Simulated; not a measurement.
NbAgO$_{3}$ (Pm-3m), clamped-ion strain scan

Method: DFT LDA, scalar-relativistic, plane waves, PAW. Settings: plane waves to 420 eV, k-mesh 8×8×8 (Γ-centred), Gaussian smearing 0.05 eV. No spin polarisation. Energies are free energies at this smearing, counted from the undisturbed cell; pressure is positive in compression.

The undisturbed cell (as given, not relaxed at this level; it stands at -15.0 GPa, and it needn't be the usual structure):

```
CELL_PARAMETERS angstrom
4.02399 0.00000 0.00000
0.00000 4.02399 0.00000
0.00000 0.00000 4.02399
ATOMIC_POSITIONS crystal
Nb 0.00000 0.00000 0.00000
Ag 0.50000 0.50000 0.50000
O 0.50000 0.00000 0.00000
O 0.00000 0.50000 0.00000
O 0.00000 0.00000 0.50000
```

The cell is strained by ε times the Voigt pattern (0, 1, 0, 0, 0, 0) (xx, yy, zz, yz, xz, xy; engineering shear) with fractional coordinates fixed. At -15 GPa the given cell is far from its own equilibrium, so these figures belong to a strongly strained crystal.

```
      ε  ΔE (meV/atom) stress summed along the pattern (GPa, tension positive) pressure (GPa) gap on the mesh (eV)
-0.0200          -19.0                                                     8.00           -11.6                  1.31
-0.0150          -15.3                                                     9.92           -12.5                  1.31
-0.0100          -10.9                                                    11.73           -13.4                  1.31
-0.0050              ?                                                    13.43           -14.2                     ?
 0.0000            0.0                                                    15.03           -15.0                  1.31
 0.0050              ?                                                        ?           -15.8                  1.30
 0.0100              ?                                                    17.94           -16.5                     ?
 0.0150           21.0                                                    19.25           -17.2                  1.28
 0.0175           25.0                                                    19.88           -17.5                  1.28
 0.0200           29.1                                                    20.49           -17.8                  1.27
```

Problem. Give the withheld values.

Solution. ΔE (meV/atom) at ε = -0.0050: -5.8; gap on the mesh (eV) at ε = -0.0050: 1.31; ΔE (meV/atom) at ε = 0.0050: 6.4; stress summed along the pattern (GPa, tension positive) at ε = 0.0050: 16.53; ΔE (meV/atom) at ε = 0.0100: 13.4; gap on the mesh (eV) at ε = 0.0100: 1.29.

Symmetry holds off the tilts and polar distortions that many cubic perovskites undergo.

Time and hardware: 10 of the runs behind this (LDA single point; inputs of 5 atoms) took 2.5 to 4.8 s of wall time each (median 4.6 s), on one thread (processor not recorded). The program was a development build.
